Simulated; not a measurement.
Bulk modulus and its pressure derivative give the pressure that a small compression needs; a soft, simple solid makes a sensitive pressure gauge, a stiff one a good anvil or seat.

The yardstick is Si. Hydrostatic compression by 2 % of the volume (V₀/V = 1.0204), no change of phase.

Where the numbers come from: B₀, B₀′: PBEsol, Birch–Murnaghan fit of energy against volume; volume per atom: PBEsol, relaxed cell.

Runs started from generated or typed cells of the structure named: Si. Whether these are the forms stable at ambient conditions was not checked: K2PtCl4 (P4/mmm, tP7); K2PdBr4 (P4/mmm, tP7). No claim is made that these are known or stable phases: InGaN2 (P3m1, hP4). Spin–orbit coupling is left out unless named.

The figures follow from the printed values by these rules: linear estimate = B₀ × compression; P = (B₀/B₀′)[(V₀/V)^B₀′ − 1]; modulus under load = B₀ + B₀′P; relative pressure = P/P_ref.

| crystal | B₀ (GPa) | B₀′ | V (Å³/atom) | linear estimate (GPa) | Murnaghan pressure (GPa) | modulus there (GPa) | pressure (relative) |
|---|---|---|---|---|---|---|---|
| InGaN2 (P3m1, hP4) | 154 | 4.4 | 13.39 | 3.1 | 3.252 | 168 | 1.65 |
| Si (diamond type), reference | 93.6 | 4.2 | 20.05 | 1.9 | 1.973 | 102 | 1.00 |
| K2PtCl4 (P4/mmm, tP7) | 14.0 | 5.6 | 28.56 | 0.28 | 0.4340 | 16.4 | 0.22 |
| K2PdBr4 (P4/mmm, tP7) | 12.2 | 5.6 | 33.07 | 0.24 | 0.2608 | 13.7 | 0.132 |

Task: A slip was made in one value of «Murnaghan pressure (GPa)» and carried on. Locate it and redo the row.

Result: The row of K2PtCl4 (P4/mmm, tP7) shows 0.4340. From its own inputs, P = (14.0/5.6) × (1.0204^5.6 − 1) = 0.2993 GPa. Carried on: modulus there: 14.0 + 5.6 × 0.2993 = 15.7 GPa; relative pressure: 0.2993/1.973 = 0.152. The other rows agree with the rules.

With the correction: Ranking by relative pressure, highest first: InGaN2 (P3m1, hP4) (1.65 ± 0.083), Si (1.00 ± 0.050), K2PtCl4 (P4/mmm, tP7) (0.152 ± 0.0076), K2PdBr4 (P4/mmm, tP7) (0.132 ± 0.0066). The ± follows from allowances picked for this note (B₀ 5 %, B₀′ 0.4), carried to first order and added in quadrature, each row's own inputs moving alone; ≈ joins neighbours closer than their two ± added in quadrature.

B₀′ is the least certain number of such a fit, often by half a unit. Where several phases of a formula are at hand, those over 0.1 eV/atom above the lowest were not drawn (by r²SCAN where it compared them, else by the largest value; a layered or molecular lowest phase counts only with a dispersion term); other phases could lie lower still. Rows were sampled with a lean to familiar crystals, related or not, whatever their agreement with measurement; tables with many equal figures were not kept. Limits of the draw: no layered crystals, B₀′ of 2 to 8; no unfamiliar magnets, and cubic perovskites only if shown or known to be stable. As a rule kept out of such tables: 4f compounds, open-shell compounds run without a Hubbard term, cells found unstable in the tests at hand, cells close to a higher symmetry, and runs set to a pressure or over 12 % in volume from the crystal's fullest run.
